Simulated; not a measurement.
ZnSe:
```xyz
2
Lattice="0.0000 2.6067 2.6067 2.6067 0.0000 2.6067 2.6067 2.6067 0.0000" Properties=species:S:1:pos:R:3 pbc="T T T"
Zn     0.0000     0.0000     0.0000
Se     2.6067     2.6067     2.6067
```

Relaxed with LDA. Special points in fractions of this cell's reciprocal vectors: Γ (0.000, 0.000, 0.000); X (0.500, 0.000, 0.500); U (0.625, 0.250, 0.625); K (0.375, 0.375, 0.750); L (0.500, 0.500, 0.500); W (0.500, 0.250, 0.750).

Question: List the band energies nearest the Fermi level at these points for LDA (plane waves, PAW).

Answer: In eV from the Fermi level; about four levels below and three above (degenerate sets whole), none deeper than 8.9 eV; … stands for higher levels left out; points with the same levels are listed once.

```
k                                below           above
-  -----------------------------------  --------------
Γ  -6.82 -6.82 -6.82 -0.50 -0.50 -0.50          1.08 …
X              -5.57 -2.71 -2.71 -1.14          4.83 …
U              -6.46 -4.81 -4.75 -1.88  1.12 6.73 8.69
L        -6.68 -6.68 -5.93 -0.05 -0.05  3.25 4.92 4.92
W              -6.36 -4.26 -4.26 -4.09     3.27 5.99 …
```

Space group Fm-3m (rock salt). This is a known high-pressure phase of the composition, computed here at zero pressure and temperature. Symmetry was held in the LDA relaxation; of distortions, only those at the zone centre were tested. Spin–orbit coupling is left out wherever it is not named.

Potentials: the later of the program's two PAW sets.
